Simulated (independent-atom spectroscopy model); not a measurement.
Calculated for a thin film: kinematic factor at the mean atomic weight, Rutherford cross section in the laboratory frame with L'Ecuyer screening, area = atoms × cross section. Energy loss, isotope splitting and nuclear resonances are left out, resolution is ideal, and atoms about as light as the ion give no peak. Conditions: 2 MeV ⁴He ions, scattering angle 170°.

**Question.** Which composition gives this spectrum?

```tsv
energy (keV)	relative intensity
725	7.9
1504	31.1
1668	100.0
```

In this model the signal per atom, relative to the largest, is 0.0394 for the peak at 725, 0.467 for the peak at 1504, 1.00 for the peak at 1668.

A. Sr₂FeO₄
B. Sr₂FeO₃
C. Sr₃Fe₂O₆
D. SrFeO₂

**Answer.** C. Assignments: 725 O, 1504 Fe, 1668 Sr. Intensity over signal per atom gives O 7.9/0.0394 ≈ 200, Fe 31.1/0.467 ≈ 67, Sr 100.0/1.00 ≈ 100, in the ratio 6 : 2 : 3.
